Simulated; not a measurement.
SrPt3P (space group P4/nmm)

```cif
data_P2Pt6Sr2
_chemical_formula_sum 'Pt6 Sr2 P2'
_space_group_name_H-M_alt 'P4/nmm :1'
_space_group_IT_number 129
_space_group_name_Hall 'P 4ab 2ab -1ab'
_cell_length_a 5.87880
_cell_length_b 5.87880
_cell_length_c 5.44575
_cell_angle_alpha 90.000
_cell_angle_beta 90.000
_cell_angle_gamma 90.000
loop_
_space_group_symop_operation_xyz
  'x, y, z'
  '-y+1/2, x+1/2, z'
  '-x, -y, z'
  'y+1/2, -x+1/2, z'
  'x+1/2, -y+1/2, -z'
  '-y, -x, -z'
  '-x+1/2, y+1/2, -z'
  'y, x, -z'
  '-x+1/2, -y+1/2, -z'
  'y, -x, -z'
  'x+1/2, y+1/2, -z'
  '-y, x, -z'
  '-x, y, z'
  'y+1/2, x+1/2, z'
  'x, -y, z'
  '-y+1/2, -x+1/2, z'
loop_
_atom_site_label
_atom_site_type_symbol
_atom_site_symmetry_multiplicity
_atom_site_Wyckoff_symbol
_atom_site_fract_x
_atom_site_fract_y
_atom_site_fract_z
_atom_site_occupancy
Pt1 Pt 2 c 0.00000 0.50000 0.13696 1
Pt2 Pt 4 e 0.25000 0.25000 0.50000 1
Sr1 Sr 2 a 0.00000 0.00000 0.00000 1
P1 P 2 c 0.50000 0.00000 0.27669 1
```

E(V) scan at fixed shape, V₀ the volume above. The atoms relax within the cell's symmetry.

These are PBE (plane waves to 420 eV, PAW, scalar-relativistic) values and carry that method's errors. k mesh 8×8×9 (Γ-centred), Fermi-Dirac smearing 0.05 eV. The energy includes the smearing's −TS. Stress and pressure are positive under compression. With the shape held, the modulus is that of even scaling; a crystal free to change shape is softer. Spin-orbit coupling is left out, though Pt is heavy. SrPt3P is run without spin polarisation. SrPt3P is a known superconductor with this distorted antiperovskite structure; the cell above is the one relaxed with PBE, not a measured one. SrPt3P was relaxed with its symmetry unable to fall. The zero of ΔE is the relaxed starting cell.

```csv
V (Å³/atom),ΔE (eV/atom),P (GPa)
15.809,0.282,35.9
16.311,0.184,27.2
16.813,0.111,19.8
17.315,0.058,13.6
17.817,0.024,8.3
18.319,0.006,3.8
18.821,0.000,0.0
19.323,0.005,-3.2
19.824,0.019,-5.8
20.326,0.041,-8.0
20.828,0.069,-9.8
21.330,0.102,-11.3
21.832,0.139,-12.3
```

Summary:

| Property | Value |
|---|---|
| Pressure at the smallest volume | 35.9 GPa |
| Energy cost of the largest compression | 282 meV/atom |
| Energy cost of the largest expansion | 139 meV/atom |
| Bulk modulus at fixed cell shape B₀ (third-order Birch-Murnaghan fit) | 128 GPa |
| Pressure derivative B₀′ (fit) | 5.5 |
| Equilibrium volume of the fit | 18.82 Å³/atom |
| Pressure for 5 % compression (fit) | 7.6 GPa |

The 13 points together took very roughly 60 core-minutes.

(Under strain, the slope of the energy per volume gives the stress and its curvature an elastic modulus.)
